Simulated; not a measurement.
ZrAs$_{4}$Ge$_{2}$:
```yaml
crystal:
  lattice:
    - [3.86357, 0.00000, 0.00000]
    - [-1.93179, 3.34595, 0.00000]
    - [0.00000, 0.00000, 47.00000]
  atoms:
    - { symbol: As, position: [0.33333, 0.66667, 0.39190] }
    - { symbol: Ge, position: [0.66667, 0.33333, 0.41547] }
    - { symbol: As, position: [0.66667, 0.33333, 0.46701] }
    - { symbol: Zr, position: [0.00000, 0.00000, 0.50000] }
    - { symbol: As, position: [0.33333, 0.66667, 0.53299] }
    - { symbol: Ge, position: [0.33333, 0.66667, 0.58453] }
    - { symbol: As, position: [0.66667, 0.33333, 0.60810] }
```
Free-standing layer in the xy plane with vacuum along z and no interaction between images.

Relaxed with PBE.

Q: All from PBE in a plane-wave PAW code, unless another level is named. Give the electronic character.

A: metallic.

Q: What about the work function?

A: 4.57 eV.

Q: And the gap with spin–orbit coupling?

A: none.

Space group P-3m1 (MA2Z4 (octahedral core, outer Z over the far inner Z)-type). The layer was typed in or built on a layer type; whether it exists free-standing was not checked. The PBE relaxation kept the symmetry of its start; its stability against distortions is not shown here. No spin polarisation was allowed. Spin–orbit coupling is left out wherever it is not named.

Potentials: the later of the program's two PAW sets.
